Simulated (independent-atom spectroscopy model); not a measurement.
**Ba₂Bi: photoelectron survey**

Material: Ba₂Bi, density 5.798 g/cm³ (from a DFT-relaxed cell). Peak areas are calculated for a homogeneous solid (computed cross sections, dipole angular factors, TPP-2M paths, tabulated binding energies of the elements, no chemical shifts). The TPP-2M gap parameter is set to 0, which shortens the paths if the solid is an insulator. Listed are full shells bound by more than 14 eV, with kinetic energy above 150 eV and area above 1 % of the strongest (a doublet is listed only if both partners pass the cuts on binding and kinetic energy, and then whole if its stronger partner passes 1 %); Auger lines and the 2s levels of N, O and F are left out, and shallow levels are bands in real solids.

Conditions: photon energy 1486.7 eV, 54.7° between source and analyser.

Peaks as binding energy (eV) (assignment, relative intensity): 14.8 (Ba 5p3/2, 2.8), 17.0 (Ba 5p1/2, 1.4), 23.8 (Bi 5d5/2, 6.0), 26.9 (Bi 5d3/2, 4.2), 30.3 (Ba 5s, 1.4), 89.9 (Ba 4d5/2, 22.9), 92.6 (Ba 4d3/2, 15.8), 92.6 (Bi 5p3/2, 4.7), 119.0 (Bi 5p1/2, 1.8), 157.0 (Bi 4f7/2, 43.9), 159.3 (Bi 5s, 1.8), 162.3 (Bi 4f5/2, 34.3), 178.6 (Ba 4p3/2, 17.1), 192.0 (Ba 4p1/2, 8.3), 253.5 (Ba 4s, 6.8), 440.1 (Bi 4d5/2, 35.8), 464.0 (Bi 4d3/2, 23.8), 678.8 (Bi 4p3/2, 14.4), 780.5 (Ba 3d5/2, 100.0), 795.7 (Ba 3d3/2, 68.0), 805.2 (Bi 4p1/2, 4.1), 939.0 (Bi 4s, 3.3), 1063.0 (Ba 3p3/2, 32.7), 1137.0 (Ba 3p1/2, 13.2), 1293.0 (Ba 3s, 6.5).

**Question.** How do the shares of the listed intensity compare with the atomic fractions?

**Answer.** Ba: 62.5 % of the intensity, 66.7 % of the atoms; Bi: 37.5 % of the intensity, 33.3 % of the atoms. Subshell cross sections and mean free paths differ from peak to peak.
